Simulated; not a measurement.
One stationary structure of SnO2. Space group R-3m (No. 166). All values below come from r2SCAN (plane waves to 500 eV, PAW, scalar-relativistic).

Space group R-3m, hexagonal axes (No. 166); a = b = 6.543 Å, c = 7.425 Å, α = β = 90.00°, γ = 120.00°

```tsv
atom	site	symmetry	x	y	z
O	9d	.2/m	0.5000	0.5000	0.5000
O	3a	-3m	0.0000	0.0000	0.0000
Sn	6c	3m	0.0000	0.0000	0.2749
```
(The calculation used a cell of 6 atoms; values per cell refer to that cell.)

* **Volume per atom**: 15.30 Å³
* **Density**: 5.45 g/cm³
* **Band gap**: no gap (metallic)
* **Density of states at the Fermi level**: about 0.51 states/eV/atom (0.05 eV Fermi–Dirac broadening, 10×10×10 k-mesh)
* **Shortest distances**: O–Sn 2.04 Å; O–O 2.26 Å; Sn–Sn 3.34 Å
* **k-mesh**: 10×10×10

Band energies at high-symmetry points (eV from the Fermi level; labels of this space group; no spin-orbit coupling), from −5 eV up to 5.0 eV:

| point | energies |
|---|---|
| Γ | -4.88 -4.20 -4.20 -3.52 -2.27 -2.03 -2.03 0.00 0.80 0.80 3.04 4.04 4.04 |
| L | -4.29 -3.25 -2.43 -2.28 -2.19 -2.05 -0.85 -0.57 0.37 0.80 4.79 |
| T | -3.53 -2.70 -2.60 -2.60 -2.35 -2.35 -1.56 -1.52 -1.52 2.40 |
| P0 | -3.35 -2.66 -2.66 -2.66 -2.43 -2.43 -1.58 -1.37 -1.37 2.19 |
| P2 | -3.35 -2.66 -2.66 -2.66 -2.43 -2.43 -1.58 -1.37 -1.37 2.19 |
| F | -4.56 -4.34 -3.41 -3.39 -3.15 -2.30 -2.07 -1.78 -1.53 -1.24 0.39 0.72 3.48 |

The run was not spin-polarised, so magnetic states were not tried.

The run could not lose the symmetry of its start.

The first start was generated by a random draw of sites in a space group. Materials Project lists a structure of SnO2 in the same space group, R-3m (No. 166); the sites were not compared with it, nor with measured phases. Known forms of SnO2 include space group No. 136.
